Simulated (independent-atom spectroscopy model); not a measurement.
# Ion backscattering of NdAu₃

Material: NdAu₃, density 14.193 g/cm³ (from a DFT-relaxed cell). Simulated ion backscattering from a thin film (Rutherford cross sections with L'Ecuyer screening, mean atomic weights, no energy loss or resonances); ideal resolution, and atoms about as light as the ion give no peak.

Conditions: 2 MeV ⁴He ions, scattering angle 170°.

```
energy (keV)  assignment  relative intensity  kinematic factor  cross section (b/sr)
        1791          Nd                19.3            0.8957                  4.67
        1845          Au               100.0            0.9225                  8.07
```

Problem. How do the shares of the listed intensity compare with the atomic fractions?

Solution. Au: 83.8 % of the intensity, 75.0 % of the atoms; Nd: 16.2 % of the intensity, 25.0 % of the atoms. The Rutherford cross section grows roughly as Z².
